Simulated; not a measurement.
Problem. Each is relaxed and computed with an electronic-structure code at the r²SCAN level (PAW). Which is the only one with a gap?
(A) SiC2N4, Pn-3m (Si on 2a, C on 4c, N on 8e)
(B) LaMg2Si2, P4/mmm (La on 1a, Mg on 2e, Si on 2h)
(C) ZrSiRu, P-62m (Zr on 3g, Si on 1b, Si on 2c, Ru on 3f)
(D) Si2W, MoSi2 or CaC2 type

Solution. A, SiC2N4, Pn-3m (Si on 2a, C on 4c, N on 8e). SiC2N4: gap 4.82 eV; ZrSiRu: metal; LaMg2Si2: metal; Si2W: metal. Standing as an ambient phase not checked: SiC2N4, Pn-3m (Si on 2a, C on 4c, N on 8e); ZrSiRu, P-62m (Zr on 3g, Si on 1b, Si on 2c, Ru on 3f); LaMg2Si2, P4/mmm (La on 1a, Mg on 2e, Si on 2h). All cells were relaxed under the symmetry of their starts (and spin orders); stability against distortions was not tested throughout. Rows with no word on spin ran without spin polarisation. Spin–orbit coupling is left out wherever it is not named.

Potentials: the later of the program's two PAW sets.
